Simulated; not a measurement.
ZnF$_{2}$ (rutile, P4_2/mnm) under volume change, HSE06 (plane waves, PAW), shape and atoms relaxed at each volume.

```
V (Å³/atom)  E − E(relaxed) (meV/atom)  P (GPa)
-----------  -------------------------  -------
10.710                            38.3    12.73
11.063                             [?]      [?]
11.416                             3.7     3.52
11.769                             0.0     0.00
12.122                             3.2    -2.85
12.475                            12.1    -5.06
12.828                             [?]      [?]
```

**Question.** Fill in the missing entries.

**Answer.** 
- 11.063, E − E(relaxed) (meV/atom): 15.9
- 11.063, P (GPa): 7.72
- 12.828, E − E(relaxed) (meV/atom): 25.1
- 12.828, P (GPa): -6.62

**Question.** What does a third-order Birch–Murnaghan fit give for V₀, B₀ and B′?

**Answer.** V₀ = 11.77 Å³/atom, B₀ = 102 GPa, B′ = 6.1.

The HSE06 relaxation kept the symmetry of its start.

Potentials: the later of the program's two PAW sets.
